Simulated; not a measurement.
An input:

Input:
```yaml
crystal:
  lattice:
    - [3.3002475259, 0.0, 0.0]
    - [-1.650123763, 2.8580981962, 0.0]
    - [0.0, 0.0, 7.2614798894]
  atoms:
    - { symbol: W, position: [0.0, 0.0, 0.0] }
    - { symbol: Se, position: [0.3333333333, 0.6666666667, 0.2292736901] }
    - { symbol: Se, position: [0.3333333333, 0.6666666667, 0.7707263099] }
kpoints:
  mp_grid: { grid: [10, 10, 4] }
  band_path:
    path:
      - [[0.0, 0.0, 0.0], [0.5, 0.0, 0.0], [0.3333333333, 0.3333333333, 0.0], [0.0, 0.0, 0.0], [0.0, 0.0, 0.5], [0.5, 0.0, 0.5], [0.3333333333, 0.3333333333, 0.5], [0.0, 0.0, 0.5]]  # Γ-M-K-Γ-A-L-H-A
      - [[0.5, 0.0, 0.5], [0.5, 0.0, 0.0]]  # L-M
      - [[0.3333333333, 0.3333333333, 0.5], [0.3333333333, 0.3333333333, 0.0]]  # H-K
      - [VBM, CBM]
    npoints: 12
hamiltonian:
  xc: r2scan
  dispersion: d4
  pseudopotentials: { kind: paw }
scf:
  n_extra_bands: 8
  convergence: { dr2_threshold: 0.0000000001 }
  occupations: { method: fixed }
checkpoint: { write: static.run }
output:
  forces: true
  stress: true
  eigenvalues: true
  cutoff_correction: 700 eV
  dos:
    e_range: [-15.0, 12.0]
    de: 0.05
    nscf_kmesh: { grid: [15, 15, 6] }
    projected: { site_lists: { cell: [Se, W] } }
```

Problem. How many symmetry operations and irreducible k-points will the run report?

Solution. 12 operations, 42 of 400 k-points.

Problem. With a cutoff of 500 eV, how many plane waves at Γ?

Solution. 1707.

It took around 110 core-seconds (rough) on shared server cores.

Space group P-6m2. The first step of the workflow began from a Materials Project structure, measured or hypothetical; the Crystallography Open Database copy checked does not list it. It is not the phase usual at ambient conditions (space group No. 194). The cell keeps a stress of up to 0.2 GPa. The cell was relaxed with r²SCAN+D4 under the symmetry of its start; its stability against distortions is not shown here. The run is not spin-polarised. Scalar-relativistic: spin–orbit coupling is off unless named, which matters more the heavier the elements.

Potentials: the later of the program's two PAW sets.

The program is a plane-wave DFT code.
